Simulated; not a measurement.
The relaxed structure here is a generated cell of GaCuSe2: the first start was made by a random draw of sites in a space group, and the end was not matched to a known phase here, so it may be hypothetical. Known forms of GaCuSe2 include space group No. 122.

A relaxed structure of GaCuSe$_{2}$. Calculation: r2SCAN (plane waves to 500 eV, PAW, scalar-relativistic).

```
CELL_PARAMETERS angstrom
      4.72138     0.00000     0.00000
     -2.36069     4.08883     0.00000
      0.00000     0.00000     4.75865
ATOMIC_POSITIONS crystal
  Cu 0.00000 0.00000 0.48157
  Ga 0.00000 0.00000 0.98368
  Se 0.33333 0.66667 0.61968
  Se 0.66667 0.33333 0.61968
```

Task: Determine the symmetry and give the standard cell with its independent sites.

Result: Space group P6mm (No. 183); a = 4.7214 Å, b = 4.7214 Å, c = 4.7586 Å, α = 90.00°, β = 90.00°, γ = 120.00°

```json
[
 {"atom": "Cu", "site": "1a", "symmetry": "6mm", "x": "0.0000", "y": "0.0000", "z": "0.4816"},
 {"atom": "Ga", "site": "1a", "symmetry": "6mm", "x": "0.0000", "y": "0.0000", "z": "0.9837"},
 {"atom": "Se", "site": "2b", "symmetry": "3m.", "x": "0.3333", "y": "0.6667", "z": "0.6197"}
]
```

Task: Give the shortest distances between elements (the closest pairs, up to four, under 3.6 Å).

Result: Cu–Ga 2.37 Å; Se–Se 2.73 Å; Cu–Se 2.80 Å; Ga–Se 3.23 Å.

```json
{
  "volume_per_atom": "22.97 Å³",
  "band_gap": "no gap (metallic)",
  "Density of states at the Fermi level": "about 0.28 states/eV/atom (0.05 eV Fermi–Dirac broadening, 11×11×10 k-mesh)"
}
```

No spin polarisation in the result.

The run could not lose the symmetry of its start, so the end can be a saddle point.
